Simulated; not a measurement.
Ga$_{2}$Se$_{3}$ (space group Cc)

```
CELL_PARAMETERS angstrom
      3.28253    -5.73626     0.00000
      3.28253     5.73626     0.00000
     -2.13731     0.00000     6.20920
ATOMIC_POSITIONS crystal
  Ga 0.78124 0.27754 0.50478
  Ga 0.27754 0.78124 0.00478
  Ga 0.41508 0.58658 0.50127
  Ga 0.58658 0.41508 0.00127
  Se 0.59637 0.75273 0.89026
  Se 0.75273 0.59637 0.39026
  Se 0.04649 0.20753 0.35694
  Se 0.20753 0.04649 0.85694
  Se 0.37355 0.90334 0.39435
  Se 0.90334 0.37355 0.89435
```

The atoms are displaced by Q × the pattern below (from a DFPT mode at Γ, largest move 1; Q in Å), at fixed cell.

```json
[
 {"atom": "Ga1", "x": "-0.083", "y": "-0.069", "z": "-0.895"},
 {"atom": "Ga2", "x": "0.083", "y": "-0.069", "z": "0.895"},
 {"atom": "Ga3", "x": "-0.211", "y": "-0.044", "z": "0.660"},
 {"atom": "Ga4", "x": "0.211", "y": "-0.044", "z": "-0.660"},
 {"atom": "Se5", "x": "0.457", "y": "0.078", "z": "0.551"},
 {"atom": "Se6", "x": "-0.457", "y": "0.078", "z": "-0.551"},
 {"atom": "Se7", "x": "0.132", "y": "-0.250", "z": "-0.263"},
 {"atom": "Se8", "x": "-0.132", "y": "-0.250", "z": "0.263"},
 {"atom": "Se9", "x": "-0.558", "y": "0.272", "z": "0.784"},
 {"atom": "Se10", "x": "0.558", "y": "0.272", "z": "-0.784"}
]
```

Level of theory: LDA (plane waves to 420 eV, PAW, scalar-relativistic). k mesh 6×6×6 (Γ-centred), Fermi-Dirac smearing 0.05 eV. Ga2Se3 was relaxed with its symmetry unable to fall.

| Q (Å) | −dE/dQ from forces (eV/Å) |
|---|---|
| -0.280 | 3.594 |
| -0.233 | 3.014 |
| -0.187 | 2.422 |
| -0.140 | 1.821 |
| -0.093 | 1.215 |
| -0.047 | 0.608 |
| 0.000 | 0.000 |
| 0.047 | -0.608 |
| 0.093 | -1.215 |
| 0.140 | -1.821 |
| 0.187 | -2.422 |
| 0.233 | -3.014 |
| 0.280 | -3.594 |

Task: What harmonic wavenumber does the curvature at Q = 0 give?

Result: 89 cm⁻¹. E″ = 13.03 eV/Å², M = Σ mᵢ|uᵢ|² = 443.8 u, ν̃ = 521.5·√(|E″|/M).

(A displaced cell: forces are minus the slopes of the energy, force constants its curvatures, and phonons follow from these.)
